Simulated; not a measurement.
LiCl:
```cif
data_ClLi
_chemical_formula_sum 'Li1 Cl1'
_space_group_name_H-M_alt 'P 1'
_space_group_IT_number 1
_cell_length_a 3.58131
_cell_length_b 3.58131
_cell_length_c 3.58131
_cell_angle_alpha 60.000
_cell_angle_beta 60.000
_cell_angle_gamma 60.000
loop_
_space_group_symop_operation_xyz
  'x, y, z'
loop_
_atom_site_label
_atom_site_type_symbol
_atom_site_fract_x
_atom_site_fract_y
_atom_site_fract_z
_atom_site_occupancy
Li1 Li 0.00000 0.00000 0.00000 1
Cl1 Cl 0.50000 0.50000 0.50000 1
```

Relaxed with PBEsol. 

**Question.** HSE06 on this cell (PAW) gives a gap of 7.96 eV. What does PBEsol give?

**Answer.** 6.35 eV.

Cost on shared cores: the PBEsol run (SCF on a 9×9×9 mesh, then bands and DOS) around 10 core-seconds (rough), the HSE06 run (SCF on 7×7×7, then a few points) roughly 110 core-seconds; the tasks are unlike.

Space group Fm-3m (rock salt). Symmetry was held in the PBEsol relaxation.

Potentials: the earlier of the program's two PAW sets. The files were generated under PBE; for other functionals the program regenerates the frozen cores, and for LDA and PBEsol the local potential too.

The program is a plane-wave DFT code.
